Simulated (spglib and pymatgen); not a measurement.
# SrHfO3: a form to analyse

Space group Pm-3m (No. 221); a = b = c = 4.141 Å, α = β = γ = 90.00°

```tsv
atom	site	symmetry	x	y	z
Sr	1b	m-3m	0.5000	0.5000	0.5000
Hf	1a	m-3m	0.0000	0.0000	0.0000
O	3d	4/mm.m	0.0000	0.0000	0.5000
```

Task: Which lines does a powder of this crystal give with Fe Kα radiation (λ = 1.93735 Å)?

Result: Simulated powder pattern, Fe Kα, λ = 1.93735 Å (kinematic, ideal powder, no thermal factors, no anomalous dispersion; the 30 strongest lines at most, above 1 %, up to 2θ = 90°):

```
2θ (°)  d (Å)  I/Imax (%)          hkl
------  -----  ----------  -----------
27.05   4.141          22        (100)
38.63   2.928         100        (110)
47.80   2.391         1.1        (111)
55.79   2.071          29        (200)
63.07   1.852         9.6        (210)
69.91   1.691          40        (211)
82.84   1.464          19        (220)
89.13   1.380         5.2  (221)+(300)
```

The structure is the DFT-relaxed one (GGA, GGA+U or r2SCAN) of Materials Project entry mp-4551. Analysis: spglib and pymatgen, 0.01 Å.
